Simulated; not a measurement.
Input:

CdGeO3:
```yaml
crystal:
  lattice:
    - [2.59298, 1.49706, 5.07295]
    - [-2.59298, 1.49706, 5.07295]
    - [0.00000, -2.99411, 5.07295]
  atoms:
    - { symbol: Cd, position: [0.63213, 0.63213, 0.63213] }
    - { symbol: Cd, position: [0.36787, 0.36787, 0.36787] }
    - { symbol: Ge, position: [0.84037, 0.84037, 0.84037] }
    - { symbol: Ge, position: [0.15963, 0.15963, 0.15963] }
    - { symbol: O, position: [0.03556, 0.43956, 0.81148] }
    - { symbol: O, position: [0.96444, 0.56044, 0.18852] }
    - { symbol: O, position: [0.81148, 0.03556, 0.43956] }
    - { symbol: O, position: [0.18852, 0.96444, 0.56044] }
    - { symbol: O, position: [0.43956, 0.81148, 0.03556] }
    - { symbol: O, position: [0.56044, 0.18852, 0.96444] }
```

This is the PBE-relaxed structure. x, y and z are the axes in which the lattice vectors are written.

Question: All from the unnamed program at the PBE level (PAW), unless another level is named. Estimate the smallest direct gap on the standard path.

Answer: 1.60 eV.

Question: Next, the hole effective mass?

Answer: 1.4, 2.8, 3.5 mₑ (principal values).

Question: Predict the valence-band maximum.

Answer: off the standard path, at k = (0.219, -0.396, -0.198).

Question: Give the weight of the conduction-edge state by species (Voronoi cells).

Answer: O 47 %, Cd 34 %, Ge 19 %.

Question: What about the weight of the valence-edge state by species (Voronoi cells)?

Answer: O 89 %, Cd 9 %, Ge 2 %.

Space group R-3. The first step of the workflow began from a Materials Project structure, measured or hypothetical; the Crystallography Open Database copy checked does not list it. COD files the formula under space group No. 15, so this cell is another polymorph or a model. Whether it is the stable phase at ambient conditions was not checked. The PBE relaxation kept the symmetry of its start; whether a distortion lowers the energy is not shown. Spin–orbit coupling is left out wherever it is not named.

Potentials: the later of the program's two PAW sets.
